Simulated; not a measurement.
CsI (CsCl type, Pm-3m) at seven volumes, LDA in a plane-wave PAW code, scaled uniformly. One row is withheld.

| V (Å³/atom) | P (GPa) | gap on the k-mesh (eV) |
|---|---|---|
| 38.795 | 2.04 | 3.60 |
| 40.074 | 1.23 | 3.68 |
| 41.353 | ? | ? |
| 42.632 | 0.00 | 3.80 |
| 43.911 | -0.47 | 3.82 |
| 45.190 | -0.85 | 3.71 |
| 46.469 | -1.17 | 3.61 |

Q: Fit the shown pressures and predict the withheld one.

A: P = (3/2)B₀(x^(7/2) − x^(5/2))[1 + (3/4)(B′ − 4)(x − 1)] with x = (V₀/V)^(2/3). Least squares on the six rows gives V₀ = 42.627 Å³/atom, B₀ = 17.0 GPa, B′ = 5.19. At V = 41.353, x = 1.0204 and P = 0.56 GPa. The run itself gave 0.56 GPa.

Q: Do the same for the gap.

A: A parabola in y = ln(V/V₀) gives E_g = 3.81 + (0.0)y + (-26)y² eV; at y = -0.0303 that is 3.78 eV. The run gave 3.74 eV, so one smooth curve does not hold; the edges may move to other bands or points.

The LDA relaxation kept the symmetry of its start. Scalar-relativistic: spin–orbit coupling is off unless named, which matters more the heavier the elements.

Potentials: the later of the program's two PAW sets.
